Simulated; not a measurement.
P3N5:
```
P3N5
1.0
    4.06610     2.93130     0.00000
   -4.06610     2.93130     0.00000
   -3.98625     0.00000     8.27251
P N
6 10
Direct
  0.51742   0.51742   0.75000
  0.48258   0.48258   0.25000
  0.33805   0.07008   0.05512
  0.66195   0.92992   0.94488
  0.07008   0.33805   0.44488
  0.92992   0.66195   0.55512
  0.49987   0.78947   0.09990
  0.50013   0.21053   0.90010
  0.78947   0.49987   0.40010
  0.21053   0.50013   0.59990
  0.77025   0.50734   0.69136
  0.22975   0.49266   0.30864
  0.50734   0.77025   0.80864
  0.49266   0.22975   0.19136
  0.00000   0.00000   0.00000
  0.00000   0.00000   0.50000
```

Relaxed with r²SCAN.

Question: Give charges and volumes of the independent atoms from Bader basins, with the unnamed program at the r²SCAN level (PAW).

Answer: 

| atom | Bader charge (e) | Bader volume (Å³) |
|---|---|---|
| P1 | +3.72 | 3.4 |
| P3 | +3.68 | 3.5 |
| N7 | -2.22 | 14.8 |
| N11 | -2.21 | 18.8 |
| N15 | -2.23 | 20.3 |

Space group C2/c. The workflow started from a Materials Project entry (that database holds measured and hypothetical structures alike); the Crystallography Open Database copy checked does not list it. Its standing as an ambient phase is unchecked. Symmetry was held in the r²SCAN relaxation; whether a distortion lowers the energy is not shown.

Potentials: the later of the program's two PAW sets.
